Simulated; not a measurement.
Relaxed candidate structures of Se:

A. P3₁21 (No. 152), hP3, AFLOW prototype A_hP3_152_a (A8, as in Se); a = b = 4.509 Å, c = 4.991 Å, α = β = 90.00°, γ = 120.00°; Se 3a (0.217, 0.217, 0.000)

B. P4/nmm, origin choice 1 (No. 129), tP4; a = b = 5.1214 Å, c = 4.1695 Å, α = β = γ = 90.00°; Se 2a (0.000, 0.000, 0.000); Se 2c (0.000, 0.500, 0.150)

C. P6₃/mmc (No. 194), hP2; a = b = 3.664 Å, c = 3.800 Å, α = β = 90.00°, γ = 120.00°; Se 2d (0.667, 0.333, 0.250)

D. Pbam (No. 55), oP4; a = 4.547 Å, b = 8.433 Å, c = 2.738 Å, α = β = γ = 90.00°; Se 4h (0.342, 0.110, 0.500)

E. P6₃/mmc (No. 194), hP4; a = b = 3.741 Å, c = 7.335 Å, α = β = 90.00°, γ = 120.00°; Se 2a (0.000, 0.000, 0.000); Se 2d (0.667, 0.333, 0.250)

Question: Rank these by energy per atom (lowest first), as r2SCAN (plane waves to 500 eV, PAW, scalar-relativistic) gives it.

Answer: A (reference, the lowest of the structures calculated here), D (+0.17 eV/atom), B (+0.25 eV/atom), E (+0.38 eV/atom), C (+0.46 eV/atom)

Question: Which candidates are metallic at this level, and what gaps do the others have?

Answer: No gap: B, C, D, E. A: 1.33 eV (no spin-orbit coupling).

Probably no minimum, since a slightly shaken restart fell lower: P6₃/mmc, hP4 (by 0.27 eV/atom, to Ama2).  4 generated cells of layers, chains or molecules, poorly bound without dispersion, are left out. Each run could gain symmetry but not lose that of its start, so entries can be saddle points. From databases, or of a type measured for this composition: P3₁21, hP3, AFLOW prototype A_hP3_152_a (A8, as in Se); the others are generated cells (placed on structure types, drawn at random, substituted or restacked) that were not matched to a known phase here. Static energies at zero pressure. Each cell has its own k-point mesh; energy differences are given only to the digits this allows. No spin polarisation in the result. No dispersion correction is included, so spacings between layers, chains or molecules are soft and tend to come out too large.
